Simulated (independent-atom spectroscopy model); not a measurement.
Simulated ion backscattering from a thin film (Rutherford cross sections with L'Ecuyer screening, mean atomic weights, no energy loss or resonances); ideal resolution, and atoms about as light as the ion give no peak. Conditions: 1 MeV ⁴He ions, scattering angle 170°.

Q: Which composition gives this spectrum?

| energy (keV) | relative intensity |
| --- | --- |
| 428 | 28.8 |
| 763 | 100.0 |
| 830 | 87.4 |

In this model the signal per atom, relative to the largest, is 0.0549 for the peak at 428, 0.572 for the peak at 763, 1.00 for the peak at 830.

A. Rb₂NiF₆
B. RbNi₂F₆
C. Rb₂NiF₄
D. Rb₃NiF₇

A: B. Assignments: 428 F, 763 Ni, 830 Rb. Intensity over signal per atom gives F 28.8/0.0549 ≈ 520, Ni 100.0/0.572 ≈ 170, Rb 87.4/1.00 ≈ 87, in the ratio 6 : 2 : 1.
